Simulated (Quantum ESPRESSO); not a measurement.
**Kohn-Sham bands of KI (rock salt)**

```
CELL_PARAMETERS angstrom
      0.00000     3.54243     3.54243
      3.54243     0.00000     3.54243
      3.54243     3.54243     0.00000
ATOMIC_POSITIONS crystal
  K  0.00000 0.00000 0.00000
  I  0.50000 0.50000 0.50000
```

Cell from Materials Project (mp-22898), symmetrised, no further relaxation. COD (Crystallography Open Database) has the formula in 2 space groups, this one among them (matched by group alone). Computed values, not measurements, from PBEsol: Quantum ESPRESSO (norm-conserving PseudoDojo potentials, cutoff 60 Ry, no spin polarisation, no spin-orbit coupling) on a Γ-centred 6×6×6 mesh, then Wannier90. Density: 8×8×8 mesh, cold smearing 0.01 Ry. Spin-orbit coupling is left out although heavy elements are present.

The lattice is scaled uniformly by ε, fractional positions fixed; Kohn-Sham values from pw.x, the row at 2.5 % withheld:

```csv
ε (%),gap (eV),width of the top valence group (eV),direct gap at K (eV)
-5.0,4.160,1.728,5.896
-2.5,3.966,1.514,5.906
0.0,3.798,1.328,5.899
2.5,?,?,?
5.0,3.527,1.023,5.839
```

### Question
Fit y = y₀ + bε + cε² to the rows at -5.0, 0 and 5.0 %, check it on the fourth row, and predict the withheld one.

### Answer
- gap (eV): b = (3.527 − 4.160)/10 = -0.0633, c = (3.527 + 4.160 − 2×3.798)/50 = 0.00182. Check at -2.5 %: 3.968 for 3.966. Prediction 3.651; the run gives 3.653.
- width of the top valence group (eV): b = (1.023 − 1.728)/10 = -0.0705, c = (1.023 + 1.728 − 2×1.328)/50 = 0.00190. Check at -2.5 %: 1.516 for 1.514. Prediction 1.164; the run gives 1.165.
- direct gap at K (eV): b = (5.839 − 5.896)/10 = -0.0057, c = (5.839 + 5.896 − 2×5.899)/50 = -0.00126. Check at -2.5 %: 5.905 for 5.906. Prediction 5.877; the run gives 5.876.
